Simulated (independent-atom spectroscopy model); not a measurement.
X-ray reflectivity of AlN / La₂O₃ / HfN / Si

Model calculation of the specular X-ray reflectivity by Parratt recursion with Névot-Croce roughness and Henke factors; no beam divergence or background; θ is the grazing angle of incidence, not 2θ. Photon energy 6930.3 eV; layers from the top.

```tsv
layer	density (g/cm³)	thickness (nm)	roughness of its top (nm)
AlN	3.12	1.79	0.25
La₂O₃	6.29	2.11	0.39
HfN	12.56	26.8	0.7
Si	2.33	substrate	0.36
```

(θ (°), log₁₀ R): (0.090, -0.02), (0.130, -0.02), (0.170, -0.03), (0.210, -0.04), (0.250, -0.05), (0.290, -0.07), (0.330, -0.08), (0.370, -0.11), (0.410, -0.14), (0.450, -0.19), (0.490, -0.29), (0.530, -0.60), (0.570, -1.04), (0.610, -1.44), (0.650, -2.15), (0.690, -1.73), (0.730, -2.39), (0.770, -2.90), (0.810, -2.46), (0.850, -2.54), (0.890, -2.59), (0.930, -2.92), (0.970, -3.26), (1.010, -2.65), (1.050, -2.59), (1.090, -3.20), (1.130, -3.65), (1.170, -2.76), (1.210, -2.73), (1.250, -3.35), (1.290, -4.02), (1.330, -3.00), (1.370, -2.94), (1.410, -3.46), (1.450, -4.61), (1.490, -3.35), (1.530, -3.22), (1.570, -3.62), (1.610, -4.56), (1.650, -3.77), (1.690, -3.58), (1.730, -3.84), (1.770, -4.23), (1.810, -4.07), (1.850, -4.01), (1.890, -4.16), (1.930, -4.13), (1.970, -4.08), (2.010, -4.35), (2.050, -4.64)

The reflectivity stays below one half from 0.53° on. Away from its ends the grid shows 9 minima deeper than 0.02 in log₁₀ R, and log₁₀ R is -4.6 at 2.05°.
